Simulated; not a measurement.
InGaP₂ in space group R3m (No. 160; In on 3a, Ga on 3a, P on 3a, P on 3a) under volume change, plane-wave PAW HSE06, shape and atoms relaxed at each volume.

| V (Å³/atom) | E − E(relaxed) (meV/atom) | P (GPa) | gap on the k-mesh (eV) |
|---|---|---|---|
| 20.946 | 52.5 | 8.82 | 1.91 |
| 21.637 | … | … | … |
| 22.327 | 5.2 | 2.48 | 1.65 |
| 23.018 | 0.0 | 0.00 | 1.48 |
| 23.708 | … | … | … |
| 24.399 | 17.7 | -3.90 | 1.16 |

Problem. Fill in the missing entries.

Solution. 
- 21.637, E − E(relaxed) (meV/atom): 22.0
- 21.637, P (GPa): 5.40
- 21.637, gap on the k-mesh (eV): 1.80
- 23.708, E − E(relaxed) (meV/atom): 4.7
- 23.708, P (GPa): -2.11
- 23.708, gap on the k-mesh (eV): 1.32

Problem. What does a third-order Birch–Murnaghan fit give for V₀, B₀ and B′?

Solution. V₀ = 23.02 Å³/atom, B₀ = 76.1 GPa, B′ = 4.4.

Problem. How does the gap respond to pressure near equilibrium?

Solution. dE_g/d ln V ≈ -5.3 eV, so dE_g/dP = −(dE_g/d ln V)/B₀ ≈ 70 meV/GPa (for the gap sampled on this mesh).

The first step of the workflow began from a Materials Project structure, measured or hypothetical; the Crystallography Open Database copy checked does not list it. With In and Ga taken as one species the cell has the higher symmetry F-43m, so it may be an ordered model of a mixed-site phase. Its standing as an ambient phase is unchecked. The HSE06 relaxation kept the symmetry of its start; its stability against distortions is not shown here. Scalar-relativistic: spin–orbit coupling is off unless named, which matters more the heavier the elements.

Potentials: the later of the program's two PAW sets.
